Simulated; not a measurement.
Crystals of one structure type (rock salt), relaxed and computed with plane-wave PAW PBE.

```json
[
 {"crystal": "TiGe", "a (Å)": "5.194", "ΔH_f (eV/atom)": "-0.47", "spin order and moments (μB)": "not spin-polarised"},
 {"crystal": "VGe", "a (Å)": "5.021", "ΔH_f (eV/atom)": "0.10", "spin order and moments (μB)": "ferromagnetic; net 0.09 per atom; largest site about 0.2"},
 {"crystal": "MnGe", "a (Å)": "(withheld)", "ΔH_f (eV/atom)": "(withheld)", "spin order and moments (μB)": "(withheld)"},
 {"crystal": "CoGe", "a (Å)": "4.815", "ΔH_f (eV/atom)": "0.24", "spin order and moments (μB)": "moments vanished"},
 {"crystal": "GeMo", "a (Å)": "5.139", "ΔH_f (eV/atom)": "0.45", "spin order and moments (μB)": "not spin-polarised"},
 {"crystal": "GeRh", "a (Å)": "5.061", "ΔH_f (eV/atom)": "-0.13", "spin order and moments (μB)": "not spin-polarised"},
 {"crystal": "SnGe", "a (Å)": "5.802", "ΔH_f (eV/atom)": "0.17", "spin order and moments (μB)": "not spin-polarised"}
]
```

Question: Some entries are withheld; supply them.

Answer: 
- MnGe, a (Å): 5.062
- MnGe, ΔH_f (eV/atom): 0.18
- MnGe, spin order and moments (μB): ferromagnetic; net 1.49 per atom; largest site about 3.3

Spin orders computed, not proven ground states: VGe, rock salt ferromagnetic; MnGe, rock salt ferromagnetic. Constructed cells (a structure type filled with these elements, in neither database checked): TiGe, rock salt; VGe, rock salt; MnGe, rock salt; CoGe, rock salt; GeMo, rock salt; GeRh, rock salt; SnGe, rock salt. Began spin-polarised and lost the moments: CoGe, rock salt. Unstable at this level: MnGe, rock salt; CoGe, rock salt. All cells were relaxed under the symmetry of their starts (and spin orders); stability against distortions was not tested throughout. Rows with no word on spin ran without spin polarisation. Spin–orbit coupling is left out wherever it is not named.

Potentials: the later of the program's two PAW sets.

Formation energies count from the lowest solids of the elements computed at the same level, not from gases.
